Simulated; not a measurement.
In DFT-PBE with PAW potentials, SnSe in the rock salt structure (Fm-3m) relaxes to a = 6.057 Å. Sn has 6 nearest neighbours from 3.03 Å (octahedral); Se has 6 nearest neighbours from 3.03 Å (octahedral). Its formation energy from the elements is -0.43 eV/atom, with no fitted shifts.

Electronic character: no gap, with almost no states at the Fermi level (zero-gap or semimetallic). The screened hybrid HSE06 puts the gap at 0.31 eV (a hybrid on a coarse mesh can open a false gap in a semimetal).

The bulk modulus is 48.4 GPa.

The cell is a constructed one: a structure type filled with these elements; the Crystallography Open Database files this formula in space group No. 225, but the cells were not matched. It is not the phase usual at ambient conditions (space group No. 62). The PBE relaxation kept the symmetry of its start; its stability against distortions is not shown here. The references are the lowest solids computed at this level, not always the standard phases. Spin–orbit coupling is left out wherever it is not named.

Potentials: the later of the program's two PAW sets.
